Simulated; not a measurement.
GaAs:
```
CELL_PARAMETERS angstrom
      3.99394     0.00000     0.00000
     -1.99697     3.45885     0.00000
      0.00000     0.00000     6.58583
ATOMIC_POSITIONS crystal
  Ga 0.33333 0.66667 0.00007
  Ga 0.66667 0.33333 0.50007
  As 0.33333 0.66667 0.37393
  As 0.66667 0.33333 0.87393
```

Relaxed with r²SCAN.

Q: Give charges and volumes of the independent atoms from Bader basins, the unnamed program at the r²SCAN level (PAW).

A: 

```
atom  Bader charge (e)  Bader volume (Å³)
----  ----------------  -----------------
Ga1              +0.77               16.6
As3              -0.77               28.9
```

Space group P6_3mc (wurtzite). The workflow started from a Materials Project entry (that database holds measured and hypothetical structures alike); the Crystallography Open Database copy checked does not list it. It is not the phase usual at ambient conditions (space group No. 216). The r²SCAN relaxation kept the symmetry of its start; its stability against distortions is not shown here.

Potentials: the later of the program's two PAW sets.
